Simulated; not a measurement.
The relaxed structure here is a generated cell of MgB2: the first start was made by placing the elements on the sites of a structure type, and the end was not matched to a known phase here, so it may be hypothetical. Known forms of MgB2 include space group No. 191.

One starting cell of MgB$_{2}$ (a generated cell, MgB2 placed in the AFLOW prototype A2B_tP6_136_f_a (C4, as in TiO2)) was relaxed twice with the program (plane waves, PAW, scalar-relativistic): with PBEsol at 420 eV and with PBE at 420 eV. The PBEsol result:

```xyz
6
Lattice="4.3001 0.0000 0.0000 0.0000 4.3001 0.0000 0.0000 0.0000 4.6727" Properties=species:S:1:pos:R:3 pbc="T T T"
Mg     0.0000     0.0000     0.0000
Mg     2.1500     2.1500     2.3363
B      1.5935     1.5935     0.0000
B      3.7435     0.5566     2.3363
B      0.5566     3.7435     2.3363
B      2.7066     2.7066     0.0000
```

| quantity | PBEsol | PBE |
|---|---|---|
| space group | P4₂/mnm | P4₂/mnm |
| volume (Å³/atom) | 14.40 | [?] |
| a (Å) | 4.300 | [?] |
| c (Å) | 4.673 | [?] |
| gap (eV, no spin-orbit coupling) | 0.00 | [?] |

Q: Fill in the PBE column.

A: 
- volume (Å³/atom), PBE: 14.78
- a (Å), PBE: 4.333
- c (Å), PBE: 4.723
- gap (eV, no spin-orbit coupling), PBE: 0.00

Both levels end in the same structure; PBE's volume is 2.6 % larger. Neither column is exact.

No spin polarisation in the result.

The run could not lose the symmetry of its start, so the end can be a saddle point.

The program is an electronic-structure code.
